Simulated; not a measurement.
The current through a thin insulator falls as exp(−2kd), with k the slowest decay constant of states in the gap.

α-quartz SiO2 serves as the reference. The Fermi level is put at mid-gap. Of the planes computed for each crystal, the one with the slowest decay is listed. Wanted: the thickness for 6 decades of attenuation, and how many decades a 1.0 nm film gains over the reference.

Computed with a plane-wave PAW program, with an older set of its potentials. plane, in the cell as filed, gap, decay constant k, slowest state: r²SCAN, complex band structure, on cells taken as filed or relaxed beforehand.

Whether these are the forms stable at ambient conditions was not checked: BaHCl (P4/nmm, tP6); CaHCl (P4/nmm, tP6); BaBrF (P4/nmm, tP6). Spin–orbit coupling is left out unless named; no shift is given for BaHCl (P4/nmm, tP6), BaBrF (P4/nmm, tP6).

Working rules: decades per nm = 2k × 10 Å/ln 10 = 8.686 k; thickness = 6/(decades per nm); extra decades of a 1.0 nm film = 1.0 × (row − reference).

| crystal | plane, in the cell as filed | gap on the mesh (eV) | k at mid-gap (1/Å) | planes computed | slowest state | decades per nm | thickness (nm) | decades beyond the reference |
|---|---|---|---|---|---|---|---|---|
| α-quartz SiO2, reference | (111) | 6.61 | 0.496 | 2 | at Γ | 4.308 | 1.39 | 0.0 |
| BaHCl (P4/nmm, tP6) | (001) | 3.82 | 0.390 | 3 | at Γ | 3.388 | 1.77 | −0.9 |
| CaHCl (P4/nmm, tP6) | (001) | 4.24 | 0.398 | 4 | at Γ | 5.013 | 1.20 | 0.7 |
| BaBrF (P4/nmm, tP6) | (110) | 5.39 | 0.350 | 3 | at Γ | 3.040 | 1.97 | −1.3 |

Problem. A slip was made in one value of «decades per nm» and carried on. Locate it and redo the row.

Solution. The row of CaHCl (P4/nmm, tP6) shows 5.013. From its own inputs, decades per nm: 8.686 × 0.398 = 3.457. Carried on: thickness: 6/3.457 = 1.74 nm; decades beyond the reference: 1.0 × (3.457 − 4.308) = −0.9. The other rows agree with the rules.

With the correction: By decades per nm (highest first): α-quartz SiO2 (4.308 ± 0.26), CaHCl (P4/nmm, tP6) (3.457 ± 0.21) ≈ BaHCl (P4/nmm, tP6) (3.388 ± 0.20), BaBrF (P4/nmm, tP6) (3.040 ± 0.18). The ± follows from allowances picked for this note (decay constant k 6 %), carried to first order and added in quadrature; ≈ joins neighbours closer than their two ± added in quadrature. On this figure 0 of 3 candidates do clearly better than the reference.

The gaps are the functional's own, as a rule smaller than measured ones, and k shrinks with them; planes not computed could decay more slowly; interface matching and symmetry filtering by the electrodes are not included. Where several phases of a formula are at hand, those over 0.1 eV/atom above the lowest were not drawn (by r²SCAN where it compared them, else by the largest value; a layered or molecular lowest phase counts only with a dispersion term); other phases could lie lower still. Crystals of Pb, Bi, Tl or Hg, those whose gap spin–orbit coupling moves by over 0.3 eV, and those of Te, I or Sb with no such test at hand were not drawn. Values belong to the structures named, which need not be the stable ones; other polymorphs differ. The rows are a sample and no shortlist: familiar crystals first, some related and some not, whatever their agreement with measurement; tables with many equal figures were not kept. Limits of the draw: gap over 1 eV, no layered crystals, primitive or conventional cells alone; no unfamiliar magnets, and cubic perovskites only if shown or known to be stable. As a rule kept out of such tables: 4f compounds, open-shell compounds run without a Hubbard term, cells found unstable in the tests at hand, cells close to a higher symmetry, and runs set to a pressure or over 12 % in volume from the crystal's fullest run.
